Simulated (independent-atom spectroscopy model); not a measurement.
**X-ray reflectivity of PbS / VO₂ / CuO / GaN**

Simulated: specular X-ray reflectivity by Parratt recursion with Névot-Croce roughness and Henke factors; no beam divergence or background; θ is the grazing angle of incidence, not 2θ. Photon energy 8047.8 eV; layers from the top.

```csv
layer,density (g/cm³),thickness (nm),roughness of its top (nm)
PbS,7.13,6.08,0.14
VO₂,4.2,12.2,0.47
CuO,6.16,12,0.87
GaN,6.15,substrate,0.43
```

(θ (°), log₁₀ R): (0.080, -0.02), (0.110, -0.03), (0.140, -0.04), (0.170, -0.05), (0.200, -0.06), (0.230, -0.08), (0.260, -0.11), (0.290, -0.18), (0.320, -0.68), (0.350, -0.47), (0.380, -0.63), (0.410, -0.89), (0.440, -1.19), (0.470, -1.38), (0.500, -1.43), (0.530, -1.45), (0.560, -1.53), (0.590, -1.68), (0.620, -1.92), (0.650, -2.22), (0.680, -2.48), (0.710, -2.56), (0.740, -2.56), (0.770, -2.59), (0.800, -2.70), (0.830, -2.88), (0.860, -3.07), (0.890, -3.13), (0.920, -3.03), (0.950, -2.91), (0.980, -2.86), (1.010, -2.87), (1.040, -2.93), (1.070, -3.02), (1.100, -3.09), (1.130, -3.13), (1.160, -3.15), (1.190, -3.16), (1.220, -3.18), (1.250, -3.24), (1.280, -3.34), (1.310, -3.48), (1.340, -3.61), (1.370, -3.71), (1.400, -3.77), (1.430, -3.80), (1.460, -3.84), (1.490, -3.90), (1.520, -3.95), (1.550, -4.01), (1.580, -4.03), (1.610, -4.02), (1.640, -3.98), (1.670, -3.95), (1.700, -3.94), (1.730, -3.95), (1.760, -3.98), (1.790, -4.00), (1.820, -4.03), (1.850, -4.05)

The reflectivity stays below one half from 0.32° on. Away from its ends the grid shows 3 minima deeper than 0.02 in log₁₀ R, and log₁₀ R is -4.1 at 1.85°.
